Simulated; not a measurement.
FeBiO3:
```xyz
10
Lattice="0.0000 -5.2930 0.0000 -5.2840 0.0000 0.0000 2.4035 2.6465 -4.6945" Properties=species:S:1:pos:R:3 pbc="T T T"
Bi    -3.8137    -1.4533    -2.3103
Fe    -3.9395    -4.0535    -0.3036
O     -1.6029    -1.6055    -3.1457
O     -0.0253    -2.6515    -0.8427
O     -0.0103     0.0188    -0.9323
Bi    -1.1718    -3.8398    -2.3103
Fe    -1.2976    -1.2395    -0.3036
O      1.0391     1.6055    -3.1457
O     -2.6523    -0.0188    -0.9323
O     -2.6673    -2.6416    -0.8427
```
The run is spin-polarised; directions of the spins, atom by atom: 0 ↑ 0 0 0 0 ↓ 0 0 0.

Relaxed with PBEsol.

Question: Which orbitals make up the states near the band edges in PBEsol (plane waves, PAW)?

Answer: Top 1 eV of the valence band: O 2p 47 %, Fe 3d 46 %. Bottom 1 eV of the conduction band: Fe 3d 77 %, O 2p 16 %, Bi 6p 5 %. Projections are on Löwdin-orthogonalised atomic valence shells; empty p or d shells of many metals are not among them.

Question: Tabulate the density of states.

Answer: States/eV per cell of 10 atoms, in 0.25 eV bins, energy from the valence-band maximum.

| E (eV) | total | O 2p | Fe 3d | Bi 6p |
|---|---|---|---|---|
| -7.88 | 0.00 | 0.00 | 0.00 | 0.00 |
| -7.63 | 0.00 | 0.00 | 0.00 | 0.00 |
| -7.38 | 0.00 | 0.00 | 0.00 | 0.00 |
| -7.13 | 0.00 | 0.00 | 0.00 | 0.00 |
| -6.88 | 0.53 | 0.41 | 0.01 | 0.01 |
| -6.63 | 4.06 | 2.76 | 0.63 | 0.26 |
| -6.38 | 5.25 | 3.26 | 1.07 | 0.61 |
| -6.13 | 9.89 | 6.48 | 1.87 | 1.07 |
| -5.88 | 9.05 | 5.60 | 2.11 | 1.02 |
| -5.63 | 8.57 | 5.07 | 2.37 | 0.81 |
| -5.38 | 5.69 | 3.23 | 1.79 | 0.39 |
| -5.13 | 5.56 | 3.03 | 1.81 | 0.41 |
| -4.88 | 8.60 | 4.96 | 2.42 | 0.72 |
| -4.63 | 6.09 | 3.63 | 1.56 | 0.54 |
| -4.38 | 6.58 | 4.24 | 1.43 | 0.52 |
| -4.13 | 4.63 | 3.09 | 0.98 | 0.29 |
| -3.88 | 7.29 | 4.95 | 1.49 | 0.48 |
| -3.63 | 9.39 | 6.50 | 1.96 | 0.45 |
| -3.38 | 10.69 | 7.61 | 2.19 | 0.43 |
| -3.13 | 10.69 | 7.61 | 2.25 | 0.36 |
| -2.88 | 8.50 | 6.07 | 1.73 | 0.36 |
| -2.63 | 6.42 | 4.53 | 1.35 | 0.31 |
| -2.38 | 8.04 | 5.51 | 1.71 | 0.42 |
| -2.13 | 7.97 | 5.19 | 1.99 | 0.32 |
| -1.88 | 6.83 | 4.34 | 2.05 | 0.19 |
| -1.63 | 6.93 | 4.13 | 2.24 | 0.22 |
| -1.38 | 6.66 | 3.75 | 2.17 | 0.26 |
| -1.13 | 4.39 | 2.48 | 1.34 | 0.17 |
| -0.88 | 3.80 | 1.81 | 1.62 | 0.10 |
| -0.63 | 3.36 | 1.62 | 1.50 | 0.05 |
| -0.38 | 4.20 | 1.91 | 2.05 | 0.05 |
| -0.13 | 4.35 | 2.02 | 2.08 | 0.04 |
| 0.12 | 0.00 | 0.00 | 0.00 | 0.00 |
| 0.37 | 0.00 | 0.00 | 0.00 | 0.00 |
| 0.62 | 0.33 | 0.02 | 0.27 | 0.03 |
| 0.87 | 6.01 | 0.51 | 5.01 | 0.41 |
| 1.12 | 4.91 | 0.69 | 3.87 | 0.23 |
| 1.37 | 10.07 | 1.88 | 7.45 | 0.44 |
| 1.62 | 3.68 | 0.81 | 2.42 | 0.30 |
| 1.87 | 4.32 | 0.78 | 2.72 | 0.44 |
| 2.12 | 3.36 | 0.74 | 2.18 | 0.18 |
| 2.37 | 2.83 | 0.66 | 1.45 | 0.46 |
| 2.62 | 3.86 | 0.97 | 1.87 | 0.70 |
| 2.87 | 4.26 | 1.14 | 1.44 | 1.26 |
| 3.12 | 4.06 | 0.98 | 0.62 | 1.89 |
| 3.37 | 2.41 | 0.59 | 0.21 | 1.26 |
| 3.62 | 2.79 | 0.70 | 0.18 | 1.53 |
| 3.87 | 3.05 | 0.76 | 0.11 | 1.79 |
| 4.12 | 6.36 | 1.52 | 0.17 | 3.91 |
| 4.37 | 5.87 | 1.39 | 0.12 | 3.68 |
| 4.62 | 3.01 | 0.76 | 0.05 | 1.88 |
| 4.87 | 2.73 | 0.69 | 0.03 | 1.77 |
| 5.12 | 5.60 | 1.31 | 0.05 | 3.83 |
| 5.37 | 6.89 | 1.56 | 0.07 | 4.81 |

Space group Cc. The start of the workflow was typed in or built on a structure type; neither database checked (COD, Materials Project) lists it. It is not the phase usual at ambient conditions (space group No. 161). The cell was relaxed with PBEsol under the symmetry of its start, as lowered by the spin order; whether a distortion lowers the energy is not shown. Magnetic state: antiferromagnetic, chosen from 3 collinear starts compared on coarse meshes (ties went to the first, and starts can fall back to one state), not a proven ground state. No Hubbard U is applied. Scalar-relativistic: spin–orbit coupling is off unless named, which matters more the heavier the elements.

Potentials: the earlier of the program's two PAW sets. The files were generated under PBE; for other functionals the program regenerates the frozen cores, and for LDA and PBEsol the local potential too.
